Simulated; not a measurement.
CuCl:
Space group F-43m (No. 216); a = 5.357 Å, b = 5.357 Å, c = 5.357 Å, α = 90.00°, β = 90.00°, γ = 90.00°

```
atom  site  symmetry       x       y       z
----  ----  --------  ------  ------  ------
Cu      4a      -43m  0.0000  0.0000  0.0000
Cl      4c      -43m  0.2500  0.2500  0.2500
```
(The calculation used a cell of 2 atoms; values per cell refer to that cell.)

Relaxed with r²SCAN.

Give the optical modes at the zone centre with their infrared and Raman activity from DFPT, r²SCAN in a plane-wave PAW code.

Transverse frequencies, without the LO–TO term; a row sums one degenerate level.

```
ω (cm⁻¹)  degeneracy  IR ((D/Å)²/amu)  Raman (Å⁴/amu)  activity  symmetry
--------  ----------  ---------------  --------------  --------  --------
155                3             3.24              50  IR+Raman        T2
```

How high does the top mode go among those that the LO–TO term moves?

193 cm⁻¹ for q along x.

The cell was relaxed with r²SCAN under the symmetry of its start; phonons on a q-mesh show no instability. The run is not spin-polarised.

Potentials: the earlier of the program's two PAW sets.
